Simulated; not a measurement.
A starting guess for Sr2TaNO3:

```
CELL_PARAMETERS angstrom
     -2.02500     2.02500     6.30000
      2.02500    -2.02500     6.30000
      2.02500     2.02500    -6.30000
ATOMIC_POSITIONS crystal
  Ta 0.00000 0.00000 0.00000
  O  0.50000 0.00000 0.50000
  O  0.00000 0.50000 0.50000
  O  0.15800 0.15800 0.00000
  N  0.84200 0.84200 0.00000
  Sr 0.35500 0.35500 0.00000
  Sr 0.64500 0.64500 0.00000
```

Problem. What pressure and largest force component does DFT-PBEsol with PAW potentials find here?

Solution. -2.0 GPa and 3.46 eV/Å.

Problem. Cell and atoms are relaxed under the start's symmetry. What changes?

Solution. The volume shrinks by 1.4 % and the energy changes by -57 meV/atom; space group I4mm. Structure at the end of this first relaxation, on an 8×8×8 k-mesh:
```
CELL_PARAMETERS angstrom
     -1.97794     1.97794     6.51241
      1.97794    -1.97794     6.51241
      1.97794     1.97794    -6.51241
ATOMIC_POSITIONS crystal
  Ta 0.99126 0.99126 0.00000
  O  0.50674 0.00674 0.50000
  O  0.00674 0.50674 0.50000
  O  0.16017 0.16017 0.00000
  N  0.84494 0.84494 0.00000
  Sr 0.34246 0.34246 0.00000
  Sr 0.64768 0.64768 0.00000
```

The start of the workflow was typed in or built on a structure type; neither database checked (COD, Materials Project) lists it. Its O/N order, with N on one apical site of each Ta octahedron, is assumed; other orders were not compared. Whether it is the stable phase at ambient conditions was not checked. The PBEsol relaxation kept the symmetry of its start; whether a distortion lowers the energy is not shown. The run is not spin-polarised. Spin–orbit coupling is left out wherever it is not named.

Potentials: the earlier of the program's two PAW sets. The files were generated under PBE; for other functionals the program regenerates the frozen cores, and for LDA and PBEsol the local potential too.
